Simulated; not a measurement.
**BiTe under strain — Bi-209 nuclear quadrupole resonance**

Cell: a structure deposited in the COD, relaxed with PBE at fixed cell and then changed (z compressed by 1 %, ions relaxed).

```xyz
2
Lattice="0.0000 3.2350 3.2027 3.2350 0.0000 3.2027 3.2350 3.2350 0.0000" Properties=species:S:1:pos:R:3 pbc="T T T"
Bi    0.0000    0.0000    0.0000
Te    3.2350    3.2350    3.2026
```

Atom numbers follow the list; atoms alike are taken as one site, whose name carries the number of the first.

Method: Kohn–Sham DFT, PBE, plane waves and PAW, scalar-relativistic, 420 eV cutoff, Γ-centred 13×13×13 k-points, Fermi–Dirac smearing 0.05 eV.

Bi-209: I = 9/2, Q = -516.0 mb (year-2017 value). Static lattice, zero field.

Task: Predict the zero-field Bi-209 lines of each site.

Result: For I = 9/2 and η = 0 the lines are |C_Q|/24 times 1, 2, 3 and 4; η shifts the lowest up most.

| site | atoms | V_zz (10²¹ V/m²) | C_Q (MHz) | η | line frequencies (MHz) |
| --- | --- | --- | --- | --- | --- |
| Bi | 1 | 2.80 | -34.9 | 0.00 | 1.45, 2.91, 4.36, 5.82 |

An axis of threefold or higher order runs through Bi, so V_zz lies along it and η is zero.

With no gap above 0.1 eV, as in a metal, the gradients can converge slowly in k. Spin–orbit coupling is left out, which by the program's warning shifts gradients at and beside heavy atoms such as Bi by some per cent, and by up to a factor of two. Newer work puts Q(²⁰⁹Bi) near −420 mb, which would lower these couplings by about a fifth.

Cost: the run behind this (2 atoms in its input) took 15 s on one thread of Intel Xeon Platinum 8488C (Sapphire Rapids), with a peak memory of 0.61 GiB. Launch command: `dft run input.yaml --threads 1 --pin off --max-ram 3072MiB --backend cpu --events-out ev --progress --plain --runs-dir out`. The host was shared, and the program was a development build.
